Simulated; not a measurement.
Input:

TiPbO$_{3}$:
Space group P4mm (No. 99); a = 3.8551 Å, b = 3.8551 Å, c = 4.0538 Å, α = 90.00°, β = 90.00°, γ = 90.00°

| atom | site | symmetry | x | y | z |
|---|---|---|---|---|---|
| Ti | 1b | 4mm | 0.5000 | 0.5000 | 0.5724 |
| Pb | 1a | 4mm | 0.0000 | 0.0000 | 0.1063 |
| O | 2c | 2mm. | 0.0000 | 0.5000 | 0.5001 |
| O | 1b | 4mm | 0.5000 | 0.5000 | 0.0112 |

This is the LDA-relaxed structure.

**Question.** All from plane-wave PAW LDA, unless another level is named. Estimate the smallest direct gap on the standard path.

**Answer.** 1.93 eV.

**Question.** Next, the band gap?

**Answer.** 1.57 eV (indirect).

**Question.** Give the conduction-band minimum.

**Answer.** at Z.

**Question.** What about the valence-band maximum?

**Answer.** at X.

Symmetry was held in the LDA relaxation; phonons on a q-mesh show no instability. No spin polarisation was allowed. Spin–orbit coupling is left out wherever it is not named.

Potentials: the earlier of the program's two PAW sets. The files were generated under PBE; for other functionals the program regenerates the frozen cores, and for LDA and PBEsol the local potential too.
